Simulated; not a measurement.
In PBEsol (plane waves, PAW), Si in the cubic phase (Ia-3; Si on 16c) relaxes to a = 6.603 Å. Si has 4 nearest neighbours from 2.34 Å (tetrahedral).

Electronic character: metallic (no gap).

An equation-of-state fit gives a bulk modulus of 89.9 GPa. The relaxed-ion elastic constants in GPa are C11 = 171, C12 = 49.6, C44 = 60.6. The elastic constants imply a Debye temperature near 608 K. The highest mode at Γ lies at 456 cm^-1.

The workflow started from an entry of the Crystallography Open Database (COD), which files this formula under 3 space groups. It is not the phase usual at ambient conditions (space group No. 227). Symmetry was held in the PBEsol relaxation; of distortions, only those at the zone centre were tested. As this level gives no gap, shear constants depend on the k-mesh and smearing (Fermi–Dirac, 0.1 eV here). As this level gives no gap, phonon frequencies hold no LO–TO term and depend on the k-mesh and smearing (Fermi–Dirac, 0.1 eV here).

Potentials: the later of the program's two PAW sets.
